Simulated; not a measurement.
Relaxed-ion elastic tensor of ZnSnN2 in space group R-3m (No. 166; Zn on 3a, Sn on 3b, N on 6c) in GPa (Voigt order), DFT-PBEsol with PAW potentials; density 7.91 g/cm³, 11.13 Å³ per atom.

```
  368    122   84.7  -56.1    0.0    0.0
  122    368   84.7   56.1    0.0    0.0
 84.7   84.7    334    0.0    0.0    0.0
-56.1   56.1    0.0   13.6    0.0    0.0
  0.0    0.0    0.0    0.0   13.6  -56.1
  0.0    0.0    0.0    0.0  -56.1    123
```

Is the crystal mechanically stable?

No: the smallest eigenvalue of C is -10.9 GPa.

The start of the workflow was typed in or built on a structure type; neither database checked (COD, Materials Project) lists it. Whether it is the stable phase at ambient conditions was not checked. The cell was relaxed with PBEsol under the symmetry of its start. At this level the phase is mechanically unstable. Its formation energy is positive at this level, so the cell may be metastable or incomplete. Scalar-relativistic: spin–orbit coupling is off unless named, which matters more the heavier the elements.

Potentials: the earlier of the program's two PAW sets. The files were generated under PBE; for other functionals the program regenerates the frozen cores, and for LDA and PBEsol the local potential too.
